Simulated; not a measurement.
# Electric field gradients in Zn4SnN4

The cell is a computed structure from the Materials Project (it need not be an observed phase), atoms as given.

```
CELL_PARAMETERS angstrom
5.86591 0.00000 0.00000
0.10615 5.99109 0.00000
2.43382 -0.00525 8.34960
ATOMIC_POSITIONS crystal
Zn 0.76837 0.65606 0.84641
Zn 0.23163 0.34395 0.15359
Zn 0.20059 0.86983 0.94763
Zn 0.79941 0.13017 0.05237
Zn 0.17025 0.65411 0.45329
Zn 0.82976 0.34589 0.54671
Zn 0.49157 0.13658 0.37576
Zn 0.50843 0.86342 0.62424
Sn 0.71908 0.61659 0.23456
Sn 0.28092 0.38342 0.76544
N 0.47024 0.80609 0.40493
N 0.52976 0.19391 0.59507
N 0.85020 0.80015 0.02669
N 0.14980 0.19985 0.97331
N 0.55405 0.32434 0.18516
N 0.44595 0.67566 0.81484
N 0.01432 0.50598 0.67045
N 0.98568 0.49402 0.32955
```

Sites (sets of like atoms) are named by element and the number of their first atom in this list.

Computed with an electronic-structure code: DFT, PBE, plane waves and PAW, scalar-relativistic, 420 eV cutoff, Γ-centred 5×5×4 k-points, Fermi–Dirac smearing 0.02 eV.

C_Q = eQV_zz/h, which is 24.18 MHz for Q = 1 b and V_zz = 10²¹ V/m²; η = (V_xx − V_yy)/V_zz.

⁶⁷Zn: I = 5/2, Q = 122.0 mb; 14N: I = 1, Q = 20.44 mb. Nuclear quadrupole moments: year-2017 set (Pyykkö).

Task: What field gradients does the calculation give at each kind of site?

Result: 

```tsv
site	atoms (order as listed)	first shell	V_zz (10²¹ V/m²)	η	C_Q (MHz)
Zn1	1, 2	3 N at 1.97–1.99 Å	19.00	0.07	56.0
Zn3	3, 4	3 N at 1.94–2.03 Å	18.17	0.34	53.6
Zn5	5, 6	3 N at 1.93–2.06 Å	18.58	0.37	54.8
Zn7	7, 8	3 N at 1.95–2.01 Å	18.54	0.31	54.7
Sn	9, 10	4 N at 2.07–2.12 Å	4.56	0.77	–
N11	11, 12	3 Zn at 1.93–2.01 Å, 1 Sn at 2.09 Å	2.65	0.58	1.31
N13	13, 14	3 Zn at 1.97–2.03 Å, 1 Sn at 2.07 Å	2.94	0.52	1.45
N15	15, 16	3 Zn at 1.94–1.99 Å, 1 Sn at 2.12 Å	1.74	0.43	0.859
N17	17, 18	3 Zn at 1.99–2.06 Å, 1 Sn at 2.08 Å	2.46	0.39	1.22
```

At Zn1, Zn3, Zn5 and Zn7 V_zz stands upright on the plane through its three neighbours (within 3°) in each case. At N11, N13 and N17 V_zz points along its one bond to Sn (within 8°) in each case.

Sn has no stable isotope with a ground-state quadrupole moment in the table, so no C_Q is given.

Without spin–orbit coupling (the program notes it for Sn) the gradients can shift by some per cent, and by up to a factor of two, as the program warns. With a gap of 0.2 eV on this mesh, the gradients can still move by some per cent as the k-mesh gets denser.

The run behind this (18 atoms in its input) took 5 min on 2 threads of Intel Xeon at 2.5 GHz (Skylake/Cascade Lake), with a peak memory of 1.4 GiB. The command was `dft run input.yaml --threads 2 --pin off --max-ram 5120MiB --backend cpu --events-out ev --progress --plain --runs-dir out`. The host was shared, so the time is rough. The program was a development build.
